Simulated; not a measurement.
RaAg, relaxed from a CuAu-type start to space group Pm-3m (read at 0.02 Å)

The computed numbers are results of r²SCAN, scalar-relativistic (no spin polarisation) in a plane-wave PAW code at 600 eV, Γ-centred 8×8×8 mesh, 0.05 eV Gaussian smearing; PAW files: the program's generated set soft_2.

```cif
data_structure
_symmetry_space_group_name_H-M 'P 1'
_symmetry_Int_Tables_number 1
_cell_length_a 4.2160
_cell_length_b 4.2160
_cell_length_c 4.2241
_cell_angle_alpha 90.000
_cell_angle_beta 90.000
_cell_angle_gamma 90.000
_cell_volume 75.08
loop_
_atom_site_label
_atom_site_type_symbol
_atom_site_fract_x
_atom_site_fract_y
_atom_site_fract_z
_atom_site_occupancy
Ra1 Ra 0.00000 0.00000 0.00000 1
Ag1 Ag 0.50000 0.50000 0.50000 1
```

The structure was built from a prototype; whether the compound forms in it isn't claimed.

Path: Γ–X–M–Γ–Z–R–A–Z | X–R | M–A, with Γ = (0.000, 0.000, 0.000), X = (0.000, 0.500, 0.000), M = (0.500, 0.500, 0.000), Z = (0.000, 0.000, 0.500), R = (0.000, 0.500, 0.500), A = (0.500, 0.500, 0.500) in reciprocal vectors of the calculation's cell.

Levels between -5 and 3 eV from the Fermi level at the path's named points:
```tsv
point	below E_F (eV)	above E_F (eV)
Γ	-4.81 -4.74 -4.74 -4.74	1.19 1.19
X	-4.96 -4.73 -4.73 -4.72 -4.70 -1.85 -1.80	1.38 2.29 2.31
M	-4.97 -4.87 -4.87 -4.54 -2.49	1.46 1.46 1.49
Z	-4.96 -4.73 -4.73 -4.72 -4.70 -1.86 -1.81	1.37 2.31 2.31
R	-4.97 -4.87 -4.87 -4.54 -2.50	1.46 1.46 1.48
A	-4.74 -4.74 -4.74 -4.53 -4.53 -0.81 -0.80 -0.80 -0.22
```

(1) By these bands, is it a metal or an insulator, and if it has a gap, where are the band edges on this path?

Answer:

(1) A metal: bands cross the Fermi level.

The calculation's cell holds 39 valence electrons, an odd number. Without magnetic order each band takes two, so one stays part-filled and the crystal must be a metal.

Spin–orbit coupling, which matters for such heavy elements, is left out.

Run time: the r2SCAN single point behind this (2 atoms in its input) needed 71 s of wall time on 2 threads (processor not recorded). The program was a development build.
